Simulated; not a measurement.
CeO₂:
```xyz
3
Lattice="0.0000 2.7322 2.7322 2.7322 0.0000 2.7322 2.7322 2.7322 0.0000" Properties=species:S:1:pos:R:3 pbc="T T T"
Ce     0.0000     0.0000     0.0000
O      1.3661     1.3661     1.3661
O      4.0982     4.0982     4.0982
```

Relaxed with PBE. Special points in fractions of this cell's reciprocal vectors: Γ (0.000, 0.000, 0.000); X (0.500, 0.000, 0.500); U (0.625, 0.250, 0.625); K (0.375, 0.375, 0.750); L (0.500, 0.500, 0.500); W (0.500, 0.250, 0.750).

Question: List the band energies nearest the valence-band maximum at these points for PBE in a plane-wave PAW code.

Answer: In eV from the valence-band maximum; about four levels below and three above (degenerate sets whole), none deeper than 8.9 eV; points with the same levels are listed once.

| k | below | above |
|---|---|---|
| Γ | -3.72 -3.72 -3.72 -0.58 -0.58 -0.58 | 2.20 2.20 2.20 |
| X | -1.21 -1.21 -0.75 -0.75 -0.58 | 1.93 2.02 2.02 |
| U | -1.35 -1.28 -0.72 -0.31 | 1.97 2.05 2.09 |
| L | -1.26 -1.19 -0.78 -0.78 | 1.89 2.06 2.06 |
| W | -1.04 -1.04 -0.69 -0.63 | 1.96 2.07 2.07 |

Space group Fm-3m (fluorite). The PBE relaxation kept the symmetry of its start. The workflow began spin-polarised and lost its moments. The 4f shell is in the valence. No Hubbard U is applied. Spin–orbit coupling is left out wherever it is not named.

Potentials: the later of the program's two PAW sets.
